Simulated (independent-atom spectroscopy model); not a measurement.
Calculated: specular X-ray reflectivity by Parratt recursion with Névot-Croce roughness and Henke factors; no beam divergence or background; θ is the grazing angle of incidence, not 2θ. Photon energy 6930.3 eV (λ = 1.7890 Å).

Question: A film of BaTiO₃ lies on Si (density 2.33 g/cm³, roughness 0.42 nm). What thickness, density and surface roughness give this curve?

(θ (°), log₁₀ R): (0.090, -0.03), (0.130, -0.05), (0.170, -0.06), (0.210, -0.08), (0.250, -0.11), (0.290, -0.15), (0.330, -0.23), (0.370, -0.43), (0.410, -0.96), (0.450, -1.05), (0.490, -1.33), (0.530, -1.88), (0.570, -1.71), (0.610, -1.74), (0.650, -2.20), (0.690, -2.54), (0.730, -2.21), (0.770, -2.24), (0.810, -2.68), (0.850, -3.14), (0.890, -2.71), (0.930, -2.63), (0.970, -2.95), (1.010, -3.64), (1.050, -3.26), (1.090, -3.01), (1.130, -3.16), (1.170, -3.77), (1.210, -3.96), (1.250, -3.43), (1.290, -3.39), (1.330, -3.76), (1.370, -4.64), (1.410, -4.00), (1.450, -3.70), (1.490, -3.84), (1.530, -4.49), (1.570, -4.87), (1.610, -4.14), (1.650, -4.03), (1.690, -4.35), (1.730, -5.49), (1.770, -4.80), (1.810, -4.36), (1.850, -4.41), (1.890, -4.96), (1.930, -6.20), (1.970, -4.86), (2.010, -4.64), (2.050, -4.85)

Answer: The curve was made with thickness 27.2 nm, density 5.64 g/cm³ and roughness 0.64 nm. In a fit the fringe spacing fixes the thickness, the fringe contrast, and the critical angle where the film's is the higher one, the density, and the decay at high angle the roughness. Three successive clear minima on this grid, from 1.57° to 1.93°, give λ/(2Δsin θ) ≈ 28 nm without a refraction correction.
